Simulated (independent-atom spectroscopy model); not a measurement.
X-ray reflectivity of Cu / AlAs / MgO

Model calculation of the specular X-ray reflectivity by Parratt recursion with Névot-Croce roughness and Henke factors; no beam divergence or background; θ is the grazing angle of incidence, not 2θ. Photon energy 8047.8 eV; layers from the top.

```
layer  density (g/cm³)  thickness (nm)  roughness of its top (nm)
   Cu             8.58            47.3                       0.25
 AlAs             3.76               5                       0.98
  MgO             3.58       substrate                       0.12
```

(θ (°), log₁₀ R): (0.070, 0.00), (0.090, 0.00), (0.110, -0.01), (0.130, -0.01), (0.150, -0.01), (0.170, -0.01), (0.190, -0.01), (0.210, -0.01), (0.230, -0.01), (0.250, -0.02), (0.270, -0.02), (0.290, -0.02), (0.310, -0.03), (0.330, -0.03), (0.350, -0.04), (0.370, -0.06), (0.390, -0.14), (0.410, -0.44), (0.430, -0.99), (0.450, -0.73), (0.470, -1.07), (0.490, -1.36), (0.510, -1.04), (0.530, -1.53), (0.550, -1.71), (0.570, -1.33), (0.590, -1.60), (0.610, -2.19), (0.630, -1.71), (0.650, -1.66), (0.670, -2.10), (0.690, -2.30), (0.710, -1.92), (0.730, -1.97), (0.750, -2.39), (0.770, -2.47), (0.790, -2.17), (0.810, -2.21), (0.830, -2.55), (0.850, -2.68)

The reflectivity stays below one half from 0.41° on. Away from its ends the grid shows 6 minima deeper than 0.02 in log₁₀ R, and log₁₀ R is -2.7 at 0.85°.
